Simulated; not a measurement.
A run. Input:

Input:
```yaml
crystal:
  lattice:
    - [0.0, 2.1639298109, 2.1639298109]
    - [2.1639298109, 0.0, 2.1639298109]
    - [2.1639298109, 2.1639298109, 0.0]
  atoms:
    - { symbol: C, position: [0.0, 0.0, 0.0] }
    - { symbol: Ti, position: [0.5, 0.5, 0.5] }
kpoints:
  mp_grid: { grid: [16, 16, 16] }
hamiltonian:
  xc: r2scan
  pseudopotentials: { kind: paw }
scf:
  occupations: { method: gaussian, width: 0.05 }
relax:
  f_tol: 0.01
  max_steps: 60
  cell: { stress_tol: 0.03 }
output: { eigenvalues: true }
```

Output (shortened):

```
Pseudopotential: C, paw, valence charge 4
Pseudopotential: Ti, paw, valence charge 12
Functional definition: r2SCAN
Crystal: 2 atoms, lattice volume = 20.266 Å³
Basis set: ecut = 500 eV, 531 PW (Γ), exchange–correlation on 96×96×96 points (64 copies of the dense FFT grid, shifted against one another)
Bands: 12, of which v1, the nominal top of the filled ones, is band 8 counted from 1 (7 counted from 0)
Symmetry: 48 space group operations
Space group: Fm-3m (ITA 225), of the structure as read, at distance tolerance 2.7e-5 Å
k-points: 145 of 4096
SCF iter   1: F=—  HF=-2757.960105 eV  |F-HF|=—  |Δ(HF+E_count)|=         —  Δρ=1.87e-2  dr2=7.66e-2  dr2_τ=1.39e-1  ethr=1.77e-3  ⟨swp⟩=4.5  Hψ=8495  notcnv=0
preconditioner: auto → none
SCF iter   2: F=—  HF=-2758.011708 eV  |F-HF|=—  |Δ(HF+E_count)|=   5.16e-2  Δρ=6.33e-3  dr2=3.33e-3  dr2_τ=1.76e-3  ethr=4.79e-4  ⟨swp⟩=2.0  Hψ=4062  notcnv=0  defer=5
SCF iter   3: F=—  HF=-2758.013677 eV  |F-HF|=—  |Δ(HF+E_count)|=   1.97e-3  Δρ=3.19e-3  dr2=7.89e-4  dr2_τ=7.07e-5  ethr=2.08e-5  ⟨swp⟩=2.3  Hψ=2416  notcnv=0  defer=5
SCF iter   4: F=—  HF=-2758.014357 eV  |F-HF|=—  |Δ(HF+E_count)|=   6.80e-4  Δρ=7.80e-4  dr2=7.48e-5  dr2_τ=3.82e-6  ethr=4.93e-6  ⟨swp⟩=2.2  Hψ=2638  notcnv=0  defer=5
SCF iter   5: F=—  HF=-2758.014396 eV  |F-HF|=—  |Δ(HF+E_count)|=   3.98e-5  Δρ=1.01e-4  dr2=1.13e-6  dr2_τ=9.37e-8  ethr=4.68e-7  ⟨swp⟩=2.0  Hψ=2274  notcnv=0  defer=5
SCF iter   6: F=-2758.014397 eV  HF=-2758.014397 eV  |F-HF|=1.23e-8  |Δ(HF+E_count)|=   8.06e-7  Δρ=1.70e-5  dr2=3.91e-8  dr2_τ=4.17e-9  ethr=6.25e-10  ⟨swp⟩=5.8  Hψ=8258  notcnv=0
SCF 1 converged in 6 iterations: F = -2758.014397 eV  dr2 = 3.91e-8
relax step   1: F+E_penalty+E_count = -2758.01439727 eV  Δ(F+E_penalty+E_count) = +0.000e0 eV  max|allowed force component| = 0.0 eV/Å  Δτ_max = 0.0000 Å  P = -0.009 GPa  Ω = 20.266 Å³  (6 SCF iters, dr2 threshold 1.00e-7 eV, accepted)
Crystal: 2 atoms, lattice volume = 20.266 Å³
iter 1 solved again at ethr=4.31e-9 eV; its pass at ethr=3.10e-3 eV (dr2=6.89e-7 eV) is discarded
SCF iter   1: F=—  HF=-2758.014397 eV  |F-HF|=—  |Δ(HF+E_count)|=         —  Δρ=1.71e-5  dr2=3.95e-8  dr2_τ=4.19e-9  ethr=4.31e-9  ⟨swp⟩=3.0  Hψ=13421  notcnv=0
preconditioner: auto → none
SCF iter   2: F=—  HF=-2758.014397 eV  |F-HF|=—  |Δ(HF+E_count)|=   2.45e-8  Δρ=1.33e-5  dr2=3.09e-8  dr2_τ=3.87e-9  ethr=2.47e-10  ⟨swp⟩=2.0  Hψ=2307  notcnv=0
SCF iter   3: F=—  HF=-2758.014397 eV  |F-HF|=—  |Δ(HF+E_count)|=  4.55e-11  Δρ=6.39e-6  dr2=4.64e-9  dr2_τ=7.13e-10  ethr=1.93e-10  ⟨swp⟩=2.2  Hψ=2274  notcnv=0
SCF iter   4: F=—  HF=-2758.014397 eV  |F-HF|=—  |Δ(HF+E_count)|=   8.44e-9  Δρ=2.02e-6  dr2=3.54e-10  dr2_τ=3.63e-11  ethr=2.90e-11  ⟨swp⟩=2.0  Hψ=2312  notcnv=0
SCF iter   5: F=—  HF=-2758.014397 eV  |F-HF|=—  |Δ(HF+E_count)|=   1.76e-9  Δρ=3.59e-7  dr2=1.41e-11  dr2_τ=1.18e-12  ethr=2.22e-12  ⟨swp⟩=2.1  Hψ=2772  notcnv=0
SCF iter   6: F=-2758.014397 eV  HF=-2758.014397 eV  |F-HF|=4.55e-13  |Δ(HF+E_count)|=  5.50e-11  Δρ=5.34e-8  dr2=5.13e-13  dr2_τ=5.33e-14  ethr=1.00e-12  ⟨swp⟩=5.7  Hψ=6454  notcnv=0
SCF 2 converged in 6 iterations: F = -2758.014397 eV  dr2 = 5.13e-13
relax step   2: F+E_penalty+E_count = -2758.01439729 eV  Δ(F+E_penalty+E_count) = -2.277e-8 eV  max|allowed force component| = 0.0 eV/Å  Δτ_max = 0.0000 Å  P = -0.010 GPa  Ω = 20.266 Å³  stress off target by 9.71e-3 GPa  SCF on the basis re-selected at this …
basis re-selected at this cell: Δ(F+E_penalty+E_count) = -2.277e-8 eV, ΔP = -0.001 GPa vs the last step
the relaxation is at rest under the 48 symmetry operations that the run kept from its start: a minimum is not shown …
SCF converged after 6 iterations
Free energy (F): -2758.014397 eV
Harris-Foulkes:  -2758.014397 eV  (|F-HF|=4.55e-13)
Internal energy: -2758.013662 eV  (E = F + TS)
E sigma→0 (E₀):  -2758.014030 eV
Entropy (-TS):   -0.000735 eV (-0.368 meV/atom)
Fermi energy:    14.790194 eV
--- Per-component energies (eV) ---
  E_band       = -125.236085
  E_kinetic    = 363.013266
  E_local      = -771.213059  (includes V_loc(G=0)·N_el)
  E_nonlocal   = 30.850011
  E_hartree    = 312.460447
  E_xc         = -142.395377
  E_vxc        = -200.858896  (∫ρ·V_xc dr)
  E_paw        = -1156.035005  (= ΣΔE_a)
  E_vpaw       = -184.431893  (= ΣTr[D̂ρ^β])
  E_aug_tail   = 0.000100  (compensation charges beyond the density's cutoff)
  E_vtau       = 12.483514  (kinetic-family band-sum trace: ∫τ·v_τ [+ j·A + Jᵃ·Aᵃ] dr)
  E_ewald      = -1394.415815
  E_core_change = -0.278231  (= ΣΔE_core)
  E_smearing   = -0.000735  (= −TS)
  E_closure    = 0.000000  (closes the sum)
  Σ components = -2758.014397   (vs F -2758.014397, Δ=0.00e0)
  [band-id]    e_kinetic+e_local+e_nonlocal+2·e_hartree+e_vxc+e_vpaw+e_augmentation_tail+e_vtau = -125.236061   (vs E_band -125.236085, Δ=2.37e-5)
--- Forces (eV/Å), atoms counted from 1 ---
  atom   1  C      0.00000000     0.00000000     0.00000000
  atom   2  Ti     0.00000000     0.00000000     0.00000000
  max |Σ_I F_I| component: 0.0 eV/Å
--- Stress (GPa, compression-positive) ---
       -0.009712       0.000000       0.000000
        0.000000      -0.009712       0.000000
        0.000000       0.000000      -0.009712
  P = ⅓ Tr σ = -0.0097 GPa (-0.097 kbar)
--- Band table (eV; the first three rows and the last of 145) ---
  k-point 0: bands = ["-44.2032", "-19.1681", "-19.1681", "-19.1681", "1.5384", "15.6386", "15.6386", "15.6386", "16.4688", "16.4688", "16.4688", "16.5301"]
  k-point 1: bands = ["-44.2003", "-19.1886", "-19.1699", "-19.1699", "1.6304", "15.1129", "15.3122", "15.3122", "15.8936", "15.8936", "16.7797", "17.5668"]
  k-point 2: bands = ["-44.1922", "-19.2464", "-19.1750", "-19.1750", "1.9006", "14.1522", "14.4389", "14.4389", "16.0347", "16.0347", "17.1654", "18.6920"]
  k-point 144: bands = ["-44.1026", "-19.4783", "-19.4783", "-19.3499", "4.4626", "11.4728", "11.4728", "11.8629", "17.7796", "17.7796", "18.5524", "20.0462"]
--- Relaxed structure (1 steps of the walk, 1 accepted, 1 SCFs on fresh bases) ---
  F+E_penalty+E_count = -2758.01439729 eV   max|allowed force component| = 0.0 eV/Å   (the final SCF, on the basis selected at the relaxed cell)
  cell:  # Å, volume = 20.2656 Å³
    - [0.0, 2.1639298109, 2.1639298109]
    - [2.1639298109, 0.0, 2.1639298109]
    - [2.1639298109, 2.1639298109, 0.0]
  atoms:
    - { symbol: C, position: [0.0, 0.0, 0.0] }
    - { symbol: Ti, position: [0.5, 0.5, 0.5] }
```

Cost: around 8 core-seconds (rough) on shared cores.

The r²SCAN relaxation kept the symmetry of its start. No spin polarisation was allowed.

Potentials: the later of the program's two PAW sets.

The program is a plane-wave DFT code.
